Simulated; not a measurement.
Crystals of one structure type (cubic perovskite) and one family of elements, relaxed and computed with plane-wave PAW r²SCAN; HSE06 gaps on those cells.

| crystal | gap (eV) | HSE06 gap (eV) |
|---|---|---|
| CsCaBr3 | 5.20 | 5.63 |
| KCaF3 | 7.14 | ? |
| CsCaF3 | 8.05 | 9.24 |
| KMgF3 | 8.30 | 9.61 |

Question: Fit a straight line to E_g(HSE06) against E_g and predict the withheld value.

Answer: Least squares on the 3 shown rows: E_g(HSE06) = 1.277 × E_g + (-1.013), with a scatter of 0.02. For KCaF3 this gives 8.10. The run itself gave 8.38, outside the scatter. The slope rests on the one bromide, whose gap rises less from r²SCAN to HSE06 than the fluorides' gaps do, so a line through both kinds of halide misses KCaF3.

Standing as an ambient phase not checked: CsCaBr3, cubic perovskite; KCaF3, cubic perovskite; CsCaF3, cubic perovskite. All cells were relaxed under the symmetry of their starts (and spin orders); stability against distortions was not tested throughout. Scalar-relativistic: spin–orbit coupling is off unless named, which matters more the heavier the elements.

Potentials: the later of the program's two PAW sets.
